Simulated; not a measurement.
hypothetical Al (diamond)

```
Al
1.0
    0.00000     2.99761     2.99761
    2.99761     0.00000     2.99761
    2.99761     2.99761     0.00000
Al
2
Direct
  0.75000   0.75000   0.75000
  0.50000   0.50000   0.50000
```

E(V) scan at fixed shape, V₀ the volume above. Symmetry pins the atoms to their sites.

Method: PBEsol (plane waves to 420 eV, PAW, scalar-relativistic). k mesh 13×13×13 (Γ-centred), Fermi-Dirac smearing 0.05 eV. Energies are smeared free energies. Stress and pressure are positive under compression. Al was placed on the diamond prototype; in this space group it isn't among the measured cells at hand, so it is a hypothetical phase, unless it forms under other conditions; the measured ambient cells at hand have space group No. 225. Al was relaxed with its symmetry unable to fall. ΔE is measured from the relaxed starting cell. The last digit holds for this mesh only.

```csv
V (Å³/atom),ΔE (meV/atom)
22.626,114.5
23.488,withheld
24.350,36.6
25.212,15.4
26.074,3.6
26.936,0.0
27.798,3.3
28.660,12.3
29.521,26.3
30.383,44.5
31.245,66.1
```

Problem. Fit a third-order Birch-Murnaghan form (E₀, V₀, B₀, B₀′ free) to the given rows and predict ΔE at V = 23.488.

Solution. Least squares on the 10 given rows: ΔE = E₀ + (9V₀B₀/16)·y²·[2 + (B₀′ − 4)y], y = (V₀/V)^(2/3) − 1, with V₀ = 26.939 Å³/atom, B₀ = 39.58 GPa (160.2 GPa = 1 eV/Å³; the term in eV is multiplied by 1000), B₀′ = 4.08, E₀ = 0.07 meV/atom; root-mean-square residual 0.06 meV/atom. At 23.488 the fit gives 68.9 meV/atom; the calculation gives 69.0 meV/atom, so the interpolation is off by -0.1 (-0.1 %). For the pressure the fit gives 7.2 GPa against the computed 7.2 GPa.

(Under strain, the slope of the energy per volume gives the stress and its curvature an elastic modulus.)
